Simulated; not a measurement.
Relaxing a structure of MgF₂

The start is a database structure of MgF2 (Materials Project). The structure is fully relaxed (lattice and positions, P = 0) with PBEsol (plane waves to 420 eV, PAW, scalar-relativistic). The first steps use a coarse 5×5×8 k-mesh.

Initial structure:
```
MgF2
1.0
    4.64398     0.00000     0.00000
    0.00000     4.73495     0.00000
    0.00000     0.00000     3.09233
Mg F
2 4
Cartesian
  2.32199   2.36748   1.54617
  0.00000   0.00000   0.00000
  3.64938   0.85144   1.54617
  0.99460   3.88351   1.54617
  1.32739   1.51604   0.00000
  3.31659   3.21891   0.00000
```

```yaml
initial_pressure: "-3.3 GPa (negative: the cell is under tension)"
largest_initial_force: 0.11 eV/Å, on F3, F4, F5, F6 (atoms numbered as listed)
outcome: The space group goes from Pnnm (No. 58) to P4₂/mnm (No. 136); the end is rutile type, with 6 atoms in the primitive cell
volume_change: -3.1 %, from 11.33 to 10.98 Å³/atom
Shortest distances (start → end): "The closest pairs of elements (up to four, under 3.6 Å), start → end: F–Mg 2.02 → 1.99 Å; F–F 2.62 → 2.58 Å; Mg–Mg 3.09 → 3.06 Å"
optimiser_moves: 7
```

It ends as:

```cif
data_F4Mg2
_chemical_formula_sum 'Mg2 F4'
_space_group_name_H-M_alt 'P42/mnm'
_space_group_IT_number 136
_space_group_name_Hall '-P 4n 2n'
_cell_length_a 4.63885
_cell_length_b 4.63885
_cell_length_c 3.06236
_cell_angle_alpha 90.000
_cell_angle_beta 90.000
_cell_angle_gamma 90.000
loop_
_atom_site_label
_atom_site_type_symbol
_atom_site_symmetry_multiplicity
_atom_site_Wyckoff_symbol
_atom_site_fract_x
_atom_site_fract_y
_atom_site_fract_z
_atom_site_occupancy
Mg1 Mg 2 a 0.00000 0.00000 0.00000 1
F1 F 4 f 0.30339 0.30339 0.00000 1
```

Final values are on a 7×7×11 k-mesh of the relaxed cell. No spin polarisation in the result.

The run could not lose the symmetry of its start; a randomly shaken copy of 6 atoms returns to this structure.
